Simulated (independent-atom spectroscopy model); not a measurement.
# X-ray reflectivity of Ni / SiO₂

Model calculation of the specular X-ray reflectivity by Parratt recursion with Névot-Croce roughness and Henke factors; no beam divergence or background; θ is the grazing angle of incidence, not 2θ. Photon energy 8047.8 eV; layers from the top.

```
layer  density (g/cm³)  thickness (nm)  roughness of its top (nm)
   Ni             7.97            2.26                       0.27
 SiO₂              2.2       substrate                        0.5
```

(θ (°), log₁₀ R): (0.100, -0.01), (0.150, -0.01), (0.200, -0.02), (0.250, -0.53), (0.300, -0.82), (0.350, -1.02), (0.400, -1.18), (0.450, -1.32), (0.500, -1.45), (0.550, -1.57), (0.600, -1.68), (0.650, -1.79), (0.700, -1.89), (0.750, -1.99), (0.800, -2.09), (0.850, -2.19), (0.900, -2.29), (0.950, -2.39), (1.000, -2.49), (1.050, -2.59), (1.100, -2.70), (1.150, -2.80), (1.200, -2.91), (1.250, -3.02), (1.300, -3.13), (1.350, -3.24), (1.400, -3.36), (1.450, -3.49), (1.500, -3.61), (1.550, -3.74), (1.600, -3.87), (1.650, -4.00), (1.700, -4.13), (1.750, -4.26), (1.800, -4.38), (1.850, -4.48), (1.900, -4.57), (1.950, -4.64), (2.000, -4.69), (2.050, -4.72)

The reflectivity stays below one half from 0.25° on. Away from its ends the grid shows no minima deeper than 0.02 in log₁₀ R, and log₁₀ R is -4.7 at 2.05°.
